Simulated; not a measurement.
SiO₂:
```
CELL_PARAMETERS angstrom
      5.03055     0.00000     0.00000
      0.00000     5.03055     0.00000
      0.00000     0.00000     7.01403
ATOMIC_POSITIONS crystal
  Si 0.20231 0.20231 0.00000
  Si 0.29769 0.70231 0.75000
  Si 0.79769 0.79769 0.50000
  Si 0.70231 0.29769 0.25000
  O  0.60113 0.73974 0.67794
  O  0.76026 0.10113 0.42794
  O  0.39887 0.26026 0.17794
  O  0.23974 0.89887 0.92794
  O  0.10113 0.76026 0.57206
  O  0.26026 0.39887 0.82206
  O  0.89887 0.23974 0.07206
  O  0.73974 0.60113 0.32206
```

Relaxed with PBEsol.

### Question
Give the optical modes at the zone centre with their infrared activity from DFPT, plane-wave PAW PBEsol.

### Answer
Transverse frequencies, without the LO–TO term; a row sums one degenerate level.

```
ω (cm⁻¹)  degeneracy  IR ((D/Å)²/amu)     activity  symmetry
--------  ----------  ---------------  -----------  --------
37                 1             0.00  IR-inactive        B1
110                1             0.00  IR-inactive        B1
137                2             0.24           IR         E
213                1             0.00  IR-inactive        A1
255                2             0.15           IR         E
269                1             0.00  IR-inactive        B2
279                1             1.72           IR        A2
344                1             0.00  IR-inactive        A1
358                1             0.00  IR-inactive        B1
361                2             3.59           IR         E
391                1             0.00  IR-inactive        A1
414                1             0.00  IR-inactive        B2
440                2            29.19           IR         E
463                1            11.73           IR        A2
593                2             3.51           IR         E
762                1             0.00  IR-inactive        B1
764                1             0.00  IR-inactive        B2
765                1             6.75           IR        A2
770                2             0.04           IR         E
1058               1             0.00  IR-inactive        A1
1061               2           119.37           IR         E
1062               1             0.00  IR-inactive        B1
1064               1            56.92           IR        A2
1110               1             0.00  IR-inactive        B2
1177               2             1.89           IR         E
```

### Question
How high does the top mode go among those that the LO–TO term moves?

### Answer
1219 cm⁻¹ for q along x, 1219 cm⁻¹ for q along y, 1211 cm⁻¹ for q along z.

Space group P4_32_12. The workflow started from a Materials Project entry (that database holds measured and hypothetical structures alike); the Crystallography Open Database files this formula in space group No. 96, but the cells were not matched. It is not the phase usual at ambient conditions (space group No. 92, 152, 154). Symmetry was held in the PBEsol relaxation; whether a distortion lowers the energy is not shown.

Potentials: the later of the program's two PAW sets.
